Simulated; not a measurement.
SnS in space group Cmcm (No. 63; Sn on 4c, S on 4c) under volume change, plane-wave PAW LDA, shape and atoms relaxed at each volume.

```tsv
V (Å³/atom)	E − E(relaxed) (meV/atom)	P (GPa)
25.421	17.3	2.49
26.259	?	?
27.097	1.6	0.65
27.936	0.0	0.00
28.774	1.4	-0.49
29.612	4.8	-0.81
30.450	?	?
```

Problem. Complete the blanks.

Solution. 
- 30.450, E − E(relaxed) (meV/atom): 9.6
- 30.450, P (GPa): -0.99
- 26.259, E − E(relaxed) (meV/atom): 7.1
- 26.259, P (GPa): 1.47

Problem. What does a third-order Birch–Murnaghan fit give for V₀, B₀ and B′?

Solution. V₀ = 27.95 Å³/atom, B₀ = 17.7 GPa, B′ = 8.9.

The first step of the workflow began from a Materials Project structure, measured or hypothetical; the Crystallography Open Database files this formula in space group No. 63, but the cells were not matched. It is not the phase usual at ambient conditions (space group No. 62). The LDA relaxation kept the symmetry of its start; its stability against distortions is not shown here. A crystal of weakly bound layers computed without a dispersion correction: the cell and the soft elastic constants depend strongly on that. Spin–orbit coupling is left out wherever it is not named.

Potentials: the later of the program's two PAW sets.
